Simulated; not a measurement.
## Stress against strain in Ge

```xyz
2
Lattice="0.0000 2.8288 2.8288 2.8288 0.0000 2.8288 2.8288 2.8288 0.0000" Properties=species:S:1:pos:R:3 pbc="T T T"
Ge    2.8288    2.8288    2.8288
Ge    4.2432    4.2432    4.2432
```

Atoms are numbered in the order listed.

The structure is an experimental refinement, used without relaxation.

Method: DFT, LDA, all-electron LAPW, scalar-relativistic.

Settings: a Γ-centred 10×10×10 k mesh, Fermi–Dirac smearing of 0.05 eV, basis error target 0.25 meV/atom, no spin polarisation.

The strain is applied along the Cartesian axes of the cell as listed (γ is the engineering shear, twice εxy = εyz = εzx). Fractional coordinates are held (clamped ions).

σ is the change of stress from the unstrained cell, whose pressure is -1.26 GPa (positive in compression); in σ tension is positive, so slopes are stress–strain coefficients at that pressure. In a metal the k mesh adds noise.

Only quantities that a quadratic follows smoothly over the whole series are listed; rougher ones are left out.

```
      γ  σxy (GPa)
-0.0300      -2.54
-0.0200      -1.64
 0.0000       0.00
 0.0100       0.78
 0.0200       1.53
 0.0300       2.24
```

Q: Fit the series and read off the stiffness at zero strain.

A: Least-squares fits y = p0 + p1 x + p2 x² to the rows give σxy (GPa): p1 = 79.5, p2 = -170. So C44 (clamped ions) = 80 GPa.

Q: One run, at γ = -0.0100, is withheld. Predict its row.

A: The fits give -0.81; the run gave -0.80.

Run times: 7 timed runs behind this (inputs of 2 atoms) took 38 to 69 s of wall time each (median 58 s), on one thread of Arm Neoverse V1. Launch command: `dft run input.yaml --threads 1 --pin off --max-ram 3072MiB --backend cpu --events-out ev --progress --plain --runs-dir out`. The hosts were shared, so the times are rough. The program was a development build.
